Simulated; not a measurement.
Input file for the program:

Input:
```yaml
crystal:
  lattice:
    - [4.2936852766, 0.0, 0.0]
    - [-2.1468426383, 3.7184405254, 0.0]
    - [0.0, 0.0, 4.4945992212]
  atoms:
    - { symbol: La, position: [0.0, 0.0, 0.0] }
    - { symbol: Ga, position: [0.3333333333, 0.6666666667, 0.5] }
    - { symbol: Ga, position: [0.6666666667, 0.3333333333, 0.5] }
kpoints:
  mp_grid: { grid: [11, 11, 9] }
hamiltonian:
  xc: r2scan
  pseudopotentials: { paw: { folder: ./paw }, kind: paw }
scf:
  occupations: { method: gaussian, width: 0.1 }
relax:
  f_tol: 0.01
  max_steps: 60
  cell: { stress_tol: 0.008 }
output: { eigenvalues: true }
```

Output (shortened):

```
Pseudopotential: La, paw, valence charge 11
Pseudopotential: Ga, paw, valence charge 13
Functional definition: r2SCAN
Crystal: 3 atoms, lattice volume = 71.760 Å³
Basis set: ecut = 500 eV, 1847 PW (Γ), exchange–correlation on 128×128×144 points (64 copies of the dense FFT grid, shifted against one another)
Bands: 23, of which v1, the nominal top of the filled ones, is band 19 counted from 1 (18 counted from 0)
Symmetry: 24 space group operations
Space group: P6/mmm (ITA 191), of the structure as read, at distance tolerance 4.2e-5 Å
k-points: 80 of 1089
iter 1 solved again at ethr=2.71e-3 eV; its pass at ethr=3.10e-3 eV (dr2=1.00e0 eV) is discarded
SCF iter   1: F=—  HF=-13847.796484 eV  |F-HF|=—  |Δ(HF+E_count)|=         —  Δρ=3.48e-2  dr2=1.01e0  dr2_τ=9.69e-3  ethr=2.71e-3  ⟨swp⟩=1.0  Hψ=9338  notcnv=0
preconditioner: auto → Kerker (q_TF=auto, 2.443 Å⁻¹)
SCF iter   2: F=—  HF=-13847.772070 eV  |F-HF|=—  |Δ(HF+E_count)|=   2.44e-2  Δρ=2.14e-2  dr2=2.06e-1  dr2_τ=4.46e-3  ethr=2.71e-3  ⟨swp⟩=2.3  Hψ=3399  notcnv=0
SCF iter   3: F=—  HF=-13847.838745 eV  |F-HF|=—  |Δ(HF+E_count)|=   6.67e-2  Δρ=1.07e-2  dr2=6.74e-2  dr2_τ=6.75e-4  ethr=5.58e-4  ⟨swp⟩=2.2  Hψ=3628  notcnv=0  defer=6
SCF iter   4: F=—  HF=-13847.874778 eV  |F-HF|=—  |Δ(HF+E_count)|=   3.60e-2  Δρ=3.68e-3  dr2=6.75e-3  dr2_τ=5.26e-5  ethr=1.82e-4  ⟨swp⟩=2.1  Hψ=3484  notcnv=0  defer=7
SCF iter   5: F=—  HF=-13847.877987 eV  |F-HF|=—  |Δ(HF+E_count)|=   3.21e-3  Δρ=8.21e-4  dr2=8.86e-4  dr2_τ=1.12e-5  ethr=1.83e-5  ⟨swp⟩=2.2  Hψ=2659  notcnv=0  defer=9
SCF iter   6: F=—  HF=-13847.878242 eV  |F-HF|=—  |Δ(HF+E_count)|=   2.55e-4  Δρ=3.37e-4  dr2=1.44e-4  dr2_τ=1.54e-6  ethr=2.40e-6  ⟨swp⟩=2.0  Hψ=3027  notcnv=0  defer=9
SCF iter   7: F=—  HF=-13847.878298 eV  |F-HF|=—  |Δ(HF+E_count)|=   5.60e-5  Δρ=5.38e-5  dr2=2.78e-6  dr2_τ=6.51e-8  ethr=3.89e-7  ⟨swp⟩=2.0  Hψ=3233  notcnv=0  defer=9
SCF iter   8: F=—  HF=-13847.878301 eV  |F-HF|=—  |Δ(HF+E_count)|=   2.27e-6  Δρ=2.04e-5  dr2=4.06e-7  dr2_τ=2.71e-9  ethr=7.53e-9  ⟨swp⟩=2.0  Hψ=3265  notcnv=0  defer=9
SCF iter   9: F=-13847.878301 eV  HF=-13847.878301 eV  |F-HF|=1.70e-8  |Δ(HF+E_count)|=   2.06e-7  Δρ=5.82e-6  dr2=3.01e-8  dr2_τ=1.12e-10  ethr=2.70e-10  ⟨swp⟩=7.8  Hψ=9870  notcnv=0
SCF 1 converged in 9 iterations: F = -13847.878301 eV  dr2 = 3.01e-8
relax step   1: F+E_penalty+E_count = -13847.87830093 eV  Δ(F+E_penalty+E_count) = +0.000e0 eV  max|allowed force component| = 1.156e-17 eV/Å  Δτ_max = 0.0000 Å  P = +0.013 GPa  Ω = 71.760 Å³  (9 SCF iters, dr2 threshold 1.00e-7 eV, accepted)
Crystal: 3 atoms, lattice volume = 71.749 Å³
iter 1 solved again at ethr=8.86e-9 eV; its pass at ethr=3.10e-3 eV (dr2=3.28e-6 eV) is discarded
SCF iter   1: F=—  HF=-13847.878305 eV  |F-HF|=—  |Δ(HF+E_count)|=         —  Δρ=4.64e-5  dr2=2.92e-6  dr2_τ=2.19e-6  ethr=8.86e-9  ⟨swp⟩=3.1  Hψ=13016  notcnv=0
preconditioner: auto → Kerker (q_TF=auto, 2.443 Å⁻¹)
SCF iter   2: F=—  HF=-13847.878314 eV  |F-HF|=—  |Δ(HF+E_count)|=   9.15e-6  Δρ=2.98e-5  dr2=1.22e-6  dr2_τ=7.01e-9  ethr=7.89e-9  ⟨swp⟩=2.0  Hψ=3322  notcnv=0
SCF iter   3: F=—  HF=-13847.878314 eV  |F-HF|=—  |Δ(HF+E_count)|=   1.12e-7  Δρ=1.02e-5  dr2=1.33e-7  dr2_τ=1.62e-9  ethr=3.29e-9  ⟨swp⟩=2.1  Hψ=2290  notcnv=0
SCF iter   4: F=—  HF=-13847.878314 eV  |F-HF|=—  |Δ(HF+E_count)|=  5.38e-10  Δρ=4.85e-6  dr2=1.86e-8  dr2_τ=4.17e-10  ethr=3.59e-10  ⟨swp⟩=2.0  Hψ=3003  notcnv=0
SCF iter   5: F=—  HF=-13847.878314 eV  |F-HF|=—  |Δ(HF+E_count)|=   1.14e-8  Δρ=2.31e-6  dr2=5.91e-9  dr2_τ=6.75e-11  ethr=1.43e-11  ⟨swp⟩=4.8  Hψ=6861  notcnv=0
SCF iter   6: F=-13847.878314 eV  HF=-13847.878314 eV  |F-HF|=8.73e-11  |Δ(HF+E_count)|=   3.04e-9  Δρ=6.51e-7  dr2=4.66e-10  dr2_τ=4.21e-12  ethr=1.43e-11  ⟨swp⟩=4.7  Hψ=7010  notcnv=0
SCF 2 converged in 6 iterations: F = -13847.878314 eV  dr2 = 4.66e-10
relax step   2: F+E_penalty+E_count = -13847.87831439 eV  Δ(F+E_penalty+E_count) = -1.346e-5 eV  max|allowed force component| = 7.710e-18 eV/Å  Δτ_max = 0.0000 Å  P = +0.013 GPa  Ω = 71.749 Å³  energy of the carried Pulay correction = +2.820e-6 eV  (6 SCF …
Crystal: 3 atoms, lattice volume = 71.761 Å³
iter 1 solved again at ethr=3.58e-10 eV; its pass at ethr=3.10e-3 eV (dr2=1.32e-7 eV) is discarded
SCF iter   1: F=—  HF=-13847.878311 eV  |F-HF|=—  |Δ(HF+E_count)|=         —  Δρ=1.01e-5  dr2=1.39e-7  dr2_τ=1.51e-7  ethr=3.58e-10  ⟨swp⟩=3.0  Hψ=12991  notcnv=0
preconditioner: auto → Kerker (q_TF=auto, 2.443 Å⁻¹)
SCF iter   2: F=—  HF=-13847.878312 eV  |F-HF|=—  |Δ(HF+E_count)|=   8.07e-7  Δρ=5.80e-6  dr2=4.40e-8  dr2_τ=3.73e-10  ethr=3.58e-10  ⟨swp⟩=2.0  Hψ=3323  notcnv=0
SCF iter   3: F=—  HF=-13847.878312 eV  |F-HF|=—  |Δ(HF+E_count)|=   7.10e-9  Δρ=2.04e-6  dr2=5.66e-9  dr2_τ=4.58e-11  ethr=1.19e-10  ⟨swp⟩=2.7  Hψ=3094  notcnv=0
SCF iter   4: F=-13847.878312 eV  HF=-13847.878312 eV  |F-HF|=1.13e-10  |Δ(HF+E_count)|=  9.95e-10  Δρ=8.36e-7  dr2=4.10e-10  dr2_τ=1.47e-11  ethr=2.74e-12  ⟨swp⟩=3.1  Hψ=8116  notcnv=0
SCF 3 converged in 4 iterations: F = -13847.878312 eV  dr2 = 4.10e-10
relax step   3: F+E_penalty+E_count = -13847.87831175 eV  Δ(F+E_penalty+E_count) = +2.641e-6 eV  max|allowed force component| = 4.587e-17 eV/Å  Δτ_max = 0.0000 Å  P = +0.001 GPa  Ω = 71.761 Å³  energy of the carried Pulay correction = -6.045e-7 eV  (4 SCF …
Crystal: 3 atoms, lattice volume = 71.761 Å³
iter 1 solved again at ethr=3.68e-8 eV; its pass at ethr=3.10e-3 eV (dr2=1.36e-5 eV) is discarded
SCF iter   1: F=—  HF=-13847.878313 eV  |F-HF|=—  |Δ(HF+E_count)|=         —  Δρ=1.18e-6  dr2=4.64e-10  dr2_τ=2.87e-10  ethr=3.68e-8  ⟨swp⟩=3.9  Hψ=13152  notcnv=0
preconditioner: auto → Kerker (q_TF=auto, 2.443 Å⁻¹)
SCF iter   2: F=—  HF=-13847.878313 eV  |F-HF|=—  |Δ(HF+E_count)|=   1.31e-7  Δρ=6.42e-7  dr2=3.02e-10  dr2_τ=1.53e-11  ethr=1.25e-12  ⟨swp⟩=3.5  Hψ=4883  notcnv=0
SCF iter   3: F=—  HF=-13847.878313 eV  |F-HF|=—  |Δ(HF+E_count)|=  9.09e-11  Δρ=4.04e-7  dr2=1.50e-10  dr2_τ=5.00e-12  ethr=8.16e-13 (applied; sched 1.00e-12)  ⟨swp⟩=2.1  Hψ=3209  notcnv=0
SCF iter   4: F=—  HF=-13847.878313 eV  |F-HF|=—  |Δ(HF+E_count)|=  7.09e-11  Δρ=9.81e-8  dr2=1.74e-11  dr2_τ=4.72e-13  ethr=4.06e-13 (applied; sched 1.00e-12)  ⟨swp⟩=2.0  Hψ=3206  notcnv=0
SCF iter   5: F=—  HF=-13847.878313 eV  |F-HF|=—  |Δ(HF+E_count)|=  1.82e-12  Δρ=4.76e-8  dr2=1.77e-12  dr2_τ=6.64e-14  ethr=4.71e-14 (applied; sched 1.00e-12)  ⟨swp⟩=2.0  Hψ=3218  notcnv=0
SCF iter   6: F=-13847.878313 eV  HF=-13847.878313 eV  |F-HF|=1.82e-12  |Δ(HF+E_count)|=  1.82e-12  Δρ=1.17e-8  dr2=2.47e-13  dr2_τ=2.01e-15  ethr=1.00e-12  ⟨swp⟩=5.0  Hψ=7583  notcnv=0
SCF 4 converged in 6 iterations: F = -13847.878313 eV  dr2 = 2.47e-13
relax step   4: F+E_penalty+E_count = -13847.87831275 eV  Δ(F+E_penalty+E_count) = -1.006e-6 eV  max|allowed force component| = 4.163e-17 eV/Å  Δτ_max = 0.0000 Å  P = +0.001 GPa  Ω = 71.761 Å³  stress off target by 1.47e-3 GPa  SCF on the basis re-selected at …
basis re-selected at this cell: Δ(F+E_penalty+E_count) = -1.006e-6 eV, ΔP =  0.000 GPa vs the last step
the relaxation is at rest under the 24 symmetry operations that the run kept from its start: a minimum is not shown …
SCF converged after 6 iterations
Stability not checked: this state was not tested for a lower state beside it, because too few of the mixer's solves of this state at the end of the SCF gave a …
Free energy (F): -13847.878313 eV
Harris-Foulkes:  -13847.878313 eV  (|F-HF|=1.82e-12)
Internal energy: -13847.870782 eV  (E = F + TS)
E sigma→0 (E₀):  -13847.874547 eV
Entropy (-TS):   -0.007531 eV (-2.510 meV/atom)
Fermi energy:    10.412552 eV
--- Per-component energies (eV) ---
  E_band       = -110.696482
  E_kinetic    = 407.565235
  E_local      = -3362.129503  (includes V_loc(G=0)·N_el)
  E_nonlocal   = -99.229320
  E_hartree    = 2055.476437
  E_xc         = -250.426093
  E_vxc        = -273.527299  (∫ρ·V_xc dr)
  E_paw        = -9446.560419  (= ΣΔE_a)
  E_vpaw       = -908.565542  (= ΣTr[D̂ρ^β])
  E_aug_tail   = 0.000064  (compensation charges beyond the density's cutoff)
  E_vtau       = 14.237014  (kinetic-family band-sum trace: ∫τ·v_τ [+ j·A + Jᵃ·Aᵃ] dr)
  E_ewald      = -3151.329275
  E_core_change = -1.237908  (= ΣΔE_core)
  E_smearing   = -0.007531  (= −TS)
  E_closure    =  0.000000  (closes the sum)
  Σ components = -13847.878313   (vs F -13847.878313, Δ=0.00e0)
  [band-id]    e_kinetic+e_local+e_nonlocal+2·e_hartree+e_vxc+e_vpaw+e_augmentation_tail+e_vtau = -110.696477   (vs E_band -110.696482, Δ=5.31e-6)
--- Forces (eV/Å), atoms counted from 1 ---
  atom   1  La     0.00000000     0.00000000     0.00000000
  atom   2  Ga     0.00000000     0.00000000     0.00000000
  atom   3  Ga     0.00000000     0.00000000     0.00000000
  max |Σ_I F_I| component: 1.16e-18 eV/Å
--- Stress (GPa, compression-positive) ---
        0.001468       0.000000       0.000000
        0.000000       0.001468       0.000000
        0.000000       0.000000       0.000905
  P = ⅓ Tr σ = 0.0013 GPa (0.013 kbar)
--- Band table (eV; the first three rows and the last of 80) ---
  k-point 0: bands = ["-23.3649", "-6.6688", "-6.4561", "-6.4561", "-4.5596", "-4.4851", "-4.4851", "-4.4512", "-4.4512", "-4.2938", "-4.2938", "-4.2054", "-4.2054", "-4.1596", "0.9273", "9.7628", "9.7628", "10.0896", "10.2472", "11.0639", "12.5037", "12.5037", "12.7624"]
  k-point 1: bands = ["-23.3638", "-6.7035", "-6.4539", "-6.4539", "-4.5571", "-4.4850", "-4.4850", "-4.4519", "-4.4519", "-4.2978", "-4.2978", "-4.2016", "-4.2016", "-4.1586", "1.0377", "9.2429", "9.8389", "9.8389", "10.9469", "11.1347", "12.4236", "12.4236", "12.7480"]
  k-point 2: bands = ["-23.3609", "-6.7890", "-6.4482", "-6.4482", "-4.5511", "-4.4849", "-4.4849", "-4.4535", "-4.4535", "-4.3067", "-4.3067", "-4.1931", "-4.1931", "-4.1561", "1.3329", "8.2643", "10.0574", "10.0574", "11.3431", "11.6319", "12.1394", "12.1394", "12.6922"]
  k-point 79: bands = ["-23.3260", "-6.7943", "-6.7168", "-6.6537", "-4.7165", "-4.5580", "-4.5306", "-4.4953", "-4.3197", "-4.2903", "-4.1903", "-4.1756", "-4.1615", "-4.0008", "3.5319", "4.1879", "8.2773", "9.6415", "9.7811", "12.6397", "12.6737", "12.7804", "12.8008"]
--- Relaxed structure (3 steps of the walk, 3 accepted, 1 SCFs on fresh bases) ---
  F+E_penalty+E_count = -13847.87831275 eV   max|allowed force component| = 4.163e-17 eV/Å   (the final SCF, on the basis selected at the relaxed cell)
  cell:  # Å, volume = 71.7613 Å³
    - [4.294936050137528, 0.0, 0.0]
    - [-2.147468025068764, 3.7195237270486943, 0.0]
    - [0.0, 0.0, 4.492065326442978]
  atoms:
    - { symbol: La, position: [0.0, 0.0, 0.0] }
    - { symbol: Ga, position: [0.3333333333333332, 0.6666666666666664, 0.49999999999999994] }
    - { symbol: Ga, position: [0.6666666666666665, 0.3333333333333332, 0.49999999999999994] }
```

Cost: around 2.3 core-minutes (rough) on shared cores.

The first step of the workflow began from a Materials Project structure, measured or hypothetical; the Crystallography Open Database files this formula in space group No. 191, but the cells were not matched. Its standing as an ambient phase is unchecked. Symmetry was held in the r²SCAN relaxation; its stability against distortions is not shown here. Scalar-relativistic: spin–orbit coupling is off unless named, which matters more the heavier the elements.

Potentials: the earlier of the program's two PAW sets. The files were generated under PBE; for other functionals the program regenerates the frozen cores, and for LDA and PBEsol the local potential too.

The program is a plane-wave DFT code.
